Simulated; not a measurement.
Data sheet: Pr (DFT)

Pr:
```
CELL_PARAMETERS angstrom
     -1.77003     1.77003     1.77003
      1.77003    -1.77003     1.77003
      1.77003     1.77003    -1.77003
ATOMIC_POSITIONS crystal
  Pr 0.00000 0.00000 0.00000
```
Starting moments (μB, in the order of the atoms Pr): 2.4.

Space group Im-3m (No. 229), bcc (W type); conventional cell a = 3.540 Å, b = 3.540 Å, c = 3.540 Å, α = 90.00°, β = 90.00°, γ = 90.00°.

Method: DFT-LDA with PAW potentials. The cell and atoms are relaxed at this level. Other levels are named where they apply.

Cell and energy:

| Item | Result |
|---|---|
| Volume per atom | 22.18 Å³ |
| Density | 10.55 g/cm³ |

Electronic structure:

| Property | Value |
|---|---|
| Electronic character | metallic (no gap) |
| Density of states at the Fermi level | 5.8 states/eV per atom (mean over ±0.08 eV) |

Magnetism:

| Item | Result |
|---|---|
| Magnetic order | ferromagnetic |
| Net moment | 2.39 μB per atom |

The workflow started from an entry of the Crystallography Open Database (COD), which files this formula under 3 space groups. It is not the phase usual at ambient conditions (space group No. 194). The LDA relaxation kept the symmetry of its start; whether a distortion lowers the energy is not shown. Spin order of the final state: ferromagnetic, chosen from 3 collinear starts compared on coarse meshes (ties went to the first, and starts can fall back to one state), not a proven ground state. The volume moved by -20 % from the start of the relaxation. LDA without a Hubbard U lets the 4f electrons of Pr take part in the bonding, though they are localised in the metal at ambient pressure, so the volume comes out far too small and the density too high. The 4f shell is in the valence, and the state reached may lie above the lowest one. The program gave a warning on the electronic state, which may not be the lowest. No Hubbard U is applied. Scalar-relativistic: spin–orbit coupling is off unless named, which matters more the heavier the elements.

Potentials: the later of the program's two PAW sets.
